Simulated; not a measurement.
## TiO$_{2}$, first-principles data

TiO2:
```yaml
crystal:
  lattice:
    - [6.08032, 1.86499, 0.00000]
    - [-6.08032, 1.86499, 0.00000]
    - [-1.90523, 0.00000, 6.25065]
  atoms:
    - { symbol: Ti, position: [0.80496, 0.19504, 0.71644] }
    - { symbol: Ti, position: [0.19504, 0.80496, 0.28356] }
    - { symbol: Ti, position: [0.10093, 0.89907, 0.70849] }
    - { symbol: Ti, position: [0.89907, 0.10093, 0.29151] }
    - { symbol: O, position: [0.05830, 0.94170, 0.37000] }
    - { symbol: O, position: [0.94170, 0.05830, 0.63000] }
    - { symbol: O, position: [0.63829, 0.36171, 0.70514] }
    - { symbol: O, position: [0.36171, 0.63829, 0.29486] }
    - { symbol: O, position: [0.13370, 0.86630, 0.00341] }
    - { symbol: O, position: [0.86630, 0.13370, 0.99659] }
    - { symbol: O, position: [0.73622, 0.26378, 0.34817] }
    - { symbol: O, position: [0.26378, 0.73622, 0.65183] }
```

Space group C2/m (No. 12); conventional cell a = 12.1606 Å, b = 3.7300 Å, c = 6.5346 Å, α = γ = 90.00°, β = 106.95°.

Method: plane-wave PAW PBEsol. The cell and atoms are relaxed at this level. Other levels are named where they apply.

Cell and energy:

```json
{
  "volume_per_atom": "11.81 Å³",
  "density": "3.74 g/cm³",
  "Formation energy from the elements (no fitted shifts)": "-3081 meV/atom"
}
```

Electronic structure:

```json
{
  "band_gap": "2.81 eV (indirect)",
  "valence_band_maximum": "on the M2–D line, 90 % of the way from M2 (k = 0.281, 0.292, -0.500 in fractions of the reciprocal vectors)",
  "conduction_band_minimum": "at Γ",
  "smallest_direct_gap_on_the_standard_path": "3.01 eV",
  "electron_effective_mass": "0.98, 2.7, 8.3 mₑ (principal values)",
  "hole_effective_mass": "2.2, 4.1, 10 mₑ (principal values)",
  "HSE06 gap on the PBEsol cell": "4.40 eV"
}
```

Mechanics:

```json
{
  "Bulk modulus (Birch–Murnaghan fit)": "187 GPa",
  "Pressure derivative B′": "3.1",
  "Elastic constants (relaxed ions, GPa)": "C11 = 295, C22 = 333, C33 = 319, C12 = 151, C13 = 135, C23 = 119, C44 = 55.0, C55 = 49.7, C66 = 49.7, C15 = 0.5, C25 = -7.5, C35 = 0.6, C46 = -7.5",
  "mechanical_stability": "stable (all eigenvalues of C positive)",
  "hill_bulk_and_shear_moduli": "195 and 64.0 GPa",
  "Young's modulus": "173 GPa",
  "Poisson's ratio": "0.35",
  "debye_temperature_from_the_elastic_constants": "608 K"
}
```

Dielectric response:

```json
{
  "Electronic dielectric constant ε∞ (DFPT)": "5.90 (xx), 6.12 (yy), 6.20 (zz)",
  "Born charges (a third of the trace)": "Ti +5.73 to +6.14, O -3.15 to -2.73 e"
}
```

The first step of the workflow began from a Materials Project structure, measured or hypothetical; the Crystallography Open Database copy checked does not list it. It is not the phase usual at ambient conditions (space group No. 61, 136, 141). The PBEsol relaxation kept the symmetry of its start; whether a distortion lowers the energy is not shown. No spin polarisation was allowed. The references are the lowest solids computed at this level, not always the standard phases (solids in place of the gases).

Potentials: the earlier of the program's two PAW sets. The files were generated under PBE; for other functionals the program regenerates the frozen cores, and for LDA and PBEsol the local potential too.
